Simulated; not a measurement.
## Polymorphs of CoSi₄Ni₃

All numbers below come from an electronic-structure code, DFT PBE, scalar-relativistic, plane waves, PAW. Settings: cutoff 420 eV, Γ-centred meshes spaced at most about 0.3 Å⁻¹, and about 0.25 Å⁻¹ or finer for metals (2π included), Gaussian smearing. No spin polarisation.

Formation energies are uncorrected and refer to the elements' standard structures at the same level.

These are static total energies at zero pressure. Only the structures computed here compete, so a lower one can exist. The k mesh leaves some 4 meV/atom of noise in the energy of each metallic cell.

Invented guesses were relaxed alike, and ends that match in structure were merged. ΔE counts from the first row. Coordination counts Si atoms around Co and Ni (those within 1.25 times the shortest such distance or 1.15 times the sum of covalent radii, 1.27 where that leaves under three). The ends were matched against large subsets of the Crystallography Open Database and the Materials Project, so a missing match doesn't prove that a structure is unreported.

```json
{"#": "1", "reached from": "Ni/Co ordered on a cell of SiNi", "type and space group": "Amm2 (No. 38)", "atoms": "8", "Å³/atom": "11.6", "coordination": "Co 6, Ni 6", "ΔE (meV/atom)": "0", "gap on mesh (eV)": "0.00", "in databases": "no match", "checks": "phonons real on a 2×1×1 q mesh, imaginary between its points (to 64i cm⁻¹, which can come from the interpolation)"}
{"#": "2", "reached from": "Ni/Co ordered on a cell of SiNi", "type and space group": "Pmm2 (No. 25)", "atoms": "8", "Å³/atom": "11.6", "coordination": "Co 6, Ni 6", "ΔE (meV/atom)": "0", "gap on mesh (eV)": "0.00", "in databases": "no match", "checks": "no imaginary mode on a 2×1×2 q mesh"}
{"#": "3", "reached from": "Ni/Co ordered on a cell of SiNi", "type and space group": "Cmm2 (No. 35)", "atoms": "8", "Å³/atom": "11.6", "coordination": "Co 6, Ni 6", "ΔE (meV/atom)": "5", "gap on mesh (eV)": "0.00", "in databases": "no match", "checks": "no imaginary mode on a 2×2×2 q mesh"}
{"#": "4", "reached from": "Ni/Co ordered on a cell of SiNi", "type and space group": "R3 (No. 146)", "atoms": "8", "Å³/atom": "11.3", "coordination": "Co 7, Ni 7", "ΔE (meV/atom)": "11", "gap on mesh (eV)": "0.00", "in databases": "no match", "checks": "-"}
```

The first two are tied within the noise. The first: Space group Amm2 (No. 38), orthorhombic, a = 3.229 Å, b = 6.080 Å, c = 9.444 Å. Its energy over the elements is −0.48 eV/atom. A negative formation energy is needed for stability but isn't enough: competing phases decide. An observed structure of this formula, if there is one, may be missing.

```yaml
crystal:
  lattice:
    - [3.22900, 0.00000, 0.00000]
    - [0.00000, 3.04008, 4.72181]
    - [0.00000, -3.04008, 4.72181]
  atoms:
    - { symbol: Co, position: [0.50000, 0.92024, 0.92024] }
    - { symbol: Si, position: [0.50000, 0.16802, 0.16802] }
    - { symbol: Si, position: [0.50000, 0.67419, 0.67419] }
    - { symbol: Si, position: [0.00000, 0.58628, 0.07327] }
    - { symbol: Si, position: [0.00000, 0.07327, 0.58628] }
    - { symbol: Ni, position: [0.50000, 0.41819, 0.41819] }
    - { symbol: Ni, position: [0.00000, 0.82241, 0.33740] }
    - { symbol: Ni, position: [0.00000, 0.33740, 0.82241] }
```

The second: Space group Pmm2 (No. 25), orthorhombic, a = 3.093 Å, b = 6.353 Å, c = 4.720 Å. Co is surrounded by 6 Si at 2.34–2.37 Å and 4 Ni at 2.71 Å; around Si on a site of symmetry mm2 lie 2 Co at 2.35–2.37 Å, 4 Ni at 2.39 Å and 4 Si at 2.66 Å; Si on a second site of symmetry mm2 has 6 Ni at 2.33–2.39 Å and 4 Si at 2.69 Å; around Ni on a site of symmetry mm2 lie 6 Si at 2.33–2.41 Å and 4 Ni at 2.66 Å; 2 more sites not described. Counting Si atoms around Co and Ni, the first and the second both have Co 6, Ni 6. Shaken at random and relaxed again, row 2 came back. Shaken at random and relaxed again, row 3 came back. Cells without such a test can be saddle points.

Space group Pmm2 (No. 25). a = 3.093 Å, b = 6.353 Å, c = 4.720 Å, α = 90.00°, β = 90.00°, γ = 90.00°
```json
{"atom": "Co", "site": "1d", "symmetry": "mm2", "x": "0.5000", "y": "0.5000", "z": "0.3374"}
{"atom": "Si", "site": "1d", "symmetry": "mm2", "x": "0.5000", "y": "0.5000", "z": "0.8385"}
{"atom": "Si", "site": "1c", "symmetry": "mm2", "x": "0.5000", "y": "0.0000", "z": "0.8464"}
{"atom": "Si", "site": "2g", "symmetry": "m..", "x": "0.0000", "y": "0.2574", "z": "0.1589"}
{"atom": "Ni", "site": "1c", "symmetry": "mm2", "x": "0.5000", "y": "0.0000", "z": "0.3399"}
{"atom": "Ni", "site": "2g", "symmetry": "m..", "x": "0.0000", "y": "0.2446", "z": "0.6600"}
```
